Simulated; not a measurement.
Start of a relaxation of CsLaCdTe₃:

```cif
data_structure
_symmetry_space_group_name_H-M 'P 1'
_symmetry_Int_Tables_number 1
_cell_length_a 4.5355
_cell_length_b 5.7927
_cell_length_c 8.0714
_cell_angle_alpha 110.912
_cell_angle_beta 105.633
_cell_angle_gamma 90.084
_cell_volume 189.63
loop_
_atom_site_label
_atom_site_type_symbol
_atom_site_fract_x
_atom_site_fract_y
_atom_site_fract_z
_atom_site_occupancy
Cs1 Cs 0.68701 0.68156 0.16019 1
La1 La 0.36573 0.37213 0.54213 1
Cd1 Cd 0.07285 0.05608 0.90966 1
Te1 Te 0.08255 0.57251 0.94242 1
Te2 Te 0.84251 0.87061 0.53763 1
Te3 Te 0.68267 0.18044 0.15797 1
```

Computed with DFT PBE, scalar-relativistic, plane waves, PAW. Cutoff 420 eV, Gaussian smearing, Γ-centred meshes. Cell and atoms relax first on a coarse mesh, the cell is then made exact in the group found at 0.06 to 0.08 Å, and last on a converged mesh; the steps can't lower the symmetry of their start. No spin polarisation.

A guess keeps its type if space group and coordination stay and the shape of the cell changes little (axis ratios within about 15 %, angles within 6°); the volume may change.

Q: Will the relaxed cell still be of the starting type?

A: It doesn't keep its type. The symmetry goes from P1 (No. 1) to Pm (No. 6). The volume per atom grows by 28.7 %, from 31.6 to 40.7 Å³. The shortest distance goes from 2.70 Å (Cd–Te) to 2.88 Å (Cd–Te). Counting neighbours within 15 % of an atom's shortest distance, the start has Cd 5, Cs 5, La 8, Te 2/4 and the end Cd 4, Cs 5, La 5, Te 3. In detail, at the end around Cs lie 3 Te at 3.68–3.82 Å, 4 Te at 4.06–4.27 Å, 2 La at 4.34–4.53 Å, 1 Te at 4.62 Å, 4 Cd at 4.70–4.76 Å, 2 Cs at 4.75 Å and 1 La at 4.85 Å; around La lie 5 Te at 3.14–3.29 Å, 1 Te at 3.70 Å, 2 Cd at 4.13 Å, 2 Cs at 4.34–4.53 Å, 2 La at 4.75 Å and 1 Cs at 4.85 Å; around Cd lie 4 Te at 2.88–2.94 Å; around Te on its first site lie 1 Cd at 2.88 Å, 2 La at 3.14 Å and 2 Cs at 3.68 Å; 2 more sites not described.

```
Cs La Cd Te
1.0
     6.72845    0.00000    0.00000
     0.00000    4.75015    0.00000
    -2.50920    0.00000    7.63877
Cs La Cd Te
1 1 1 3
Direct
  0.49966 0.50000 0.15981
  0.12166 0.50000 0.53762
  0.89194 0.00000 0.85533
  0.29371 0.00000 0.79786
  0.69964 0.50000 0.66028
  0.01005 0.00000 0.23911
```

The last run used a 4×6×4 mesh (in the run's order of axes) for its 6-atom cell and Gaussian smearing of 0.02 eV. These runs have no spin–orbit coupling, which can matter for Te. A later test with randomly moved atoms came back to the same energy, though modes that don't fit the test's cell weren't probed. Another cell of the same search, in P3m1, lies 54 meV/atom lower, so this cell isn't the stable form at this level.

In counts of neighbours, a slash parts the counts of unlike sites.

Cost: 4 of the runs behind this (inputs of 6 atoms; 1 unconverged or failed) lasted 81 s to 6.1 min of wall time each, on one thread of Intel Xeon Platinum 8259CL (Skylake/Cascade Lake). Launch command: `dft run input.yaml --threads 1 --pin off --max-ram 2560MiB --backend cpu --events-out ev --progress --plain --runs-dir out`. The hosts were shared, and the program was a development build.
